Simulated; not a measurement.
# Structures of AlGa2: which is lowest?

Plane-wave DFT with scalar-relativistic PAW potentials, cutoff 420 eV, Γ-centred meshes chosen by cell and gap, Gaussian smearing with energies taken to zero width. Every cell was relaxed (cell and atoms) in a run of its own, within the symmetry of its start. Functional: PBE.

Relaxed structures (starts from databases or built by putting these elements on another compound's sites):
A. P4/mmm, 3 atoms in the computed cell, a = 4.502 Å, c = 3.026 Å; sites (symmetry × multiplicity) Al 4/mmm × 1, Ga mmm. × 2; start: built
B. P6/mmm, 3 atoms in the computed cell, a = 4.751 Å, c = 2.791 Å; sites (symmetry × multiplicity) Al 6/mmm × 1, Ga -6m2 × 2; start: built

Problem. Rank them by energy. Could pressure change the order?

Solution.
| structure | group | E − E(lowest) (meV/atom) | V (Å³/atom) | gap on mesh (eV) |
| --- | --- | --- | --- | --- |
| B | P6/mmm | 0.0 | 18.19 | 0.00 |
| A | P4/mmm | 57 | 20.44 | 0.00 |

B is lowest, 57 meV/atom under A. The lowest is also the densest of these, so pressure wouldn't bring one of the others in at first order. Other structures may lie lower than all of these, and vibrations aren't counted.

Time and hardware: of two timed runs behind this (PBE cell relaxation; inputs of 3 atoms), the shorter needed 84 s of wall time and the longer 2.4 min, on one thread of Arm Neoverse V1 (where recorded). Some hosts were shared, and the program was a development build.
